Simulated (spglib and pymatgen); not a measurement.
## LaC₂ in I4/mmm

Space group I4/mmm (No. 139); a = 3.950 Å, b = 3.950 Å, c = 6.570 Å, α = 90.00°, β = 90.00°, γ = 90.00°

| atom | site | symmetry | x | y | z |
|---|---|---|---|---|---|
| La | 2a | 4/mmm | 0.0000 | 0.0000 | 0.0000 |
| C | 4e | 4mm | 0.0000 | 0.0000 | 0.4019 |

The cell is strained by -3 % along [001]; perpendicular directions and fractional coordinates are kept.

### Question
What space group results, and how do the sites split?

### Answer
Tetragonal, point group 4/mmm (order 16, from 16), Pearson symbol tI6. (No energy is implied.) Sites in one of the equivalent settings:

Space group I4/mmm (No. 139); a = 3.950 Å, b = 3.950 Å, c = 6.373 Å, α = 90.00°, β = 90.00°, γ = 90.00°

```csv
atom,site,symmetry,x,y,z
La,2a,4/mmm,0.0000,0.0000,0.0000
C,4e,4mm,0.0000,0.0000,0.4019
```

The structure is the DFT-relaxed one (GGA, GGA+U or r2SCAN) of Materials Project entry mp-2367. Analysis: spglib and pymatgen, 0.01 Å.
